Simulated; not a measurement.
Input deck for the program, then the block of the output on the nuclei.

The cell is a computed structure from the Materials Project (it need not be an observed phase).

```yaml
crystal:
  lattice:
    - [6.71561854, 0.0, 0.0]
    - [0.0, 6.71561854, 0.0]
    - [0.0, 0.0, 4.84182088]
  atoms:
    - { symbol: Nb, position: [0.0, 0.29612267, 0.29570458] }
    - { symbol: Nb, position: [0.20387733, 0.5, 0.79570458] }
    - { symbol: Nb, position: [0.5, 0.79612267, 0.20429542] }
    - { symbol: Nb, position: [0.79612267, 0.5, 0.79570458] }
    - { symbol: Nb, position: [0.5, 0.20387733, 0.20429542] }
    - { symbol: Nb, position: [0.70387733, 0.0, 0.70429542] }
    - { symbol: Nb, position: [0.0, 0.70387733, 0.29570458] }
    - { symbol: Nb, position: [0.29612267, 0.0, 0.70429542] }
    - { symbol: O, position: [0.28642224, 0.28642224, 0.5] }
    - { symbol: O, position: [0.71357776, 0.28642224, 0.5] }
    - { symbol: O, position: [0.0, 0.0, 0.5] }
    - { symbol: O, position: [0.28642224, 0.71357776, 0.5] }
    - { symbol: O, position: [0.78642224, 0.78642224, 0.0] }
    - { symbol: O, position: [0.71357776, 0.71357776, 0.5] }
    - { symbol: O, position: [0.78642224, 0.21357776, 0.0] }
    - { symbol: O, position: [0.21357776, 0.78642224, 0.0] }
    - { symbol: O, position: [0.21357776, 0.21357776, 0.0] }
    - { symbol: O, position: [0.5, 0.5, 0.0] }
kpoints:
  mp_grid: { grid: [5, 5, 7] }
scf:
  occupations: { method: fermi_dirac, width: 0.05 }
hamiltonian:
  xc: r2scan
  pseudopotentials: { kind: paw }
output:
  forces: true
  stress: true
  populations: true
  efg:
    quadrupole_moments_barn: { Nb: -0.32, O: -0.02558 }
    contact_densities: true
```

```sh
dft run input.yaml --threads 1 --pin off --max-ram 2560MiB --backend cpu --events-out ev --progress --plain --runs-dir out
```

Of the output, the block on the nuclei alone is shown; the set-up, the SCF iterations, energies, forces and stress are cut. One atom of each set with nearly equal values is shown.

```
--- PAW observables at the nuclei: V_zz in 10²¹ V/m², potentials from the cell's mean, atoms counted from 1 ---
  atom   1  Nb V_zz =    +5.098767   η = 0.2941   by run symmetry: allowed   C_q = -39.4520 MHz
            electrostatic potential = -6139.207215 V   contact ρ = 540522.315007 e/Å³
  atom   9  O  V_zz =    +2.215026   η = 0.3736   by run symmetry: allowed   C_q = -1.3700 MHz
            electrostatic potential = -629.260292 V   contact ρ = 2151.571597 e/Å³
  atom  11  O  V_zz =    -0.119735   η = 0.0000   by run symmetry: allowed   C_q = +0.0741 MHz
            electrostatic potential = -629.785067 V   contact ρ = 2152.277164 e/Å³
```

Hardware: 1 thread of Arm Neoverse V1 (aarch64; 8 cores open to the job, memory cap 2.5 GiB, no GPU), a shared host with a load of 0.6 a core. Wall time 1.8 min, CPU time 1.8 min, peak memory 1.1 GiB.

At this cell the r2SCAN pressure is -6 GPa, so with r2SCAN the cell would shrink if it were relaxed. The entry's cell may itself be off. The run finds no gap above 0.1 eV (a metal, or nearly one), so the gradients can move by 10 % or more with the k-mesh. Without spin–orbit coupling (the program notes it for Nb) the gradients can shift by some per cent, and by up to a factor of two, as the program warns. Semilocal functionals can leave a metal where correlation in the d or f shell opens a gap in the real compound, and that would change the values at and beside Nb.
